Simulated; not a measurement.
Q: Each is relaxed and computed with DFT-PBE with PAW potentials. Which alone has a direct gap?
A) Al2O3, corundum
B) AlN, rock salt
C) AlAs, zinc blende
D) SrZrO3, R3c (Sr on 6a, Zr on 6a, O on 18b)

A: A, Al2O3, corundum. Al2O3: gap 5.86 eV (direct); SrZrO3: gap 3.74 eV (indirect); AlN: gap 4.44 eV (indirect); AlAs: gap 1.50 eV (indirect). Typed or built starts, not in the databases checked: SrZrO3, R3c (Sr on 6a, Zr on 6a, O on 18b). Not the usual ambient phase: AlN, rock salt. All cells were relaxed under the symmetry of their starts (and spin orders); stability against distortions was not tested throughout. Rows with no word on spin ran without spin polarisation. Scalar-relativistic: spin–orbit coupling is off unless named, which matters more the heavier the elements.

Potentials: the earlier of the program's two PAW sets.
